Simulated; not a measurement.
Input:

CsBr (CsCl type, space group No. 221), a = 4.324 Å, b = 4.324 Å, c = 4.324 Å, α = 90.00°, β = 90.00°, γ = 90.00°.

This is the r²SCAN-relaxed structure.

Question: All from plane-wave PAW r²SCAN, unless another level is named. Predict the Bader charges.

Answer: Cs +0.84, Br -0.84 e.

Space group Pm-3m (CsCl type). Symmetry was held in the r²SCAN relaxation. Scalar-relativistic: spin–orbit coupling is off unless named, which matters more the heavier the elements.

Potentials: the later of the program's two PAW sets.
